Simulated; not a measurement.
SiO2:
```cif
data_O4Si2
_chemical_formula_sum 'Si2 O4'
_space_group_name_H-M_alt 'P42/mnm'
_space_group_IT_number 136
_space_group_name_Hall '-P 4n 2n'
_cell_length_a 4.18530
_cell_length_b 4.18530
_cell_length_c 2.66884
_cell_angle_alpha 90.000
_cell_angle_beta 90.000
_cell_angle_gamma 90.000
loop_
_atom_site_label
_atom_site_type_symbol
_atom_site_symmetry_multiplicity
_atom_site_Wyckoff_symbol
_atom_site_fract_x
_atom_site_fract_y
_atom_site_fract_z
_atom_site_occupancy
Si1 Si 2 a 0.00000 0.00000 0.00000 1
O1 O 4 f 0.30610 0.30610 0.00000 1
```

Relaxed at zero pressure with r²SCAN (plane waves, PAW).

Question: The volume is lowered by 3 % and shape and atoms relax at that volume. What pressure results, and how do the axes share the change?

Answer: 10.0 GPa; a -1.2 %, b -1.2 %, c -0.6 %; the energy rises by 7 meV/atom.

Question: The gap sampled on the k-mesh is 6.51 eV before. And after?

Answer: 7.02 eV.

Question: Give the new structure.

Answer: 
Space group P4₂/mnm (No. 136); a = b = 4.135 Å, c = 2.652 Å, α = β = γ = 90.00°

```json
[
 {"atom": "Si", "site": "2a", "symmetry": "m.mm", "x": "0.0000", "y": "0.0000", "z": "0.0000"},
 {"atom": "O", "site": "4f", "symmetry": "m.2m", "x": "0.3049", "y": "0.3049", "z": "0.0000"}
]
```

The phase is kept; no other phase was compared at this pressure.

Space group P4_2/mnm (rutile). This is a known high-pressure phase of the composition, computed here at zero pressure and temperature. Symmetry was held in the r²SCAN relaxation; its stability against distortions is not shown here. The volume moved by 38 % from the start of the relaxation.

Potentials: the later of the program's two PAW sets.
